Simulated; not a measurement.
A distorted cell of TaP (space group I4_1md):

```
TaP
1.0
   -1.66322     1.66322     5.66429
    1.66322    -1.66322     5.66429
    1.66322     1.66322    -5.66429
Ta P
2 2
Cartesian
  0.00000   1.66322   5.65696
  0.00000   0.00000   2.82482
  1.66322   0.00000   4.72002
  0.00000   0.00000   7.55216
```

All values below come from PBEsol (plane waves to 420 eV, PAW, scalar-relativistic). k mesh 20×20×20 (Γ-centred), Fermi-Dirac smearing 0.05 eV. The energy includes the smearing's −TS. Stress and pressure are positive under compression. At this level the bands of TaP touch or barely overlap. Spin-orbit coupling is left out, though Ta is heavy. TaP is run without spin polarisation. TaP was relaxed with its symmetry unable to fall. This structure of TaP comes from the Materials Project and wasn't matched to a measured cell, so whether it has been observed is unchecked.

What is the stress tensor (GPa)?


```
   -3.3      0.0      0.0
    0.0     -3.3      0.0
    0.0      0.0     -2.9
```
The pressure, a third of the trace, is -3.2 GPa.

It is the relaxed cell scaled evenly to V/V₀ = 1.015, atoms relaxed where free. What is its energy relative to the relaxed cell?

2 meV/atom.

(Under strain, the slope of the energy per volume gives the stress and its curvature an elastic modulus.)
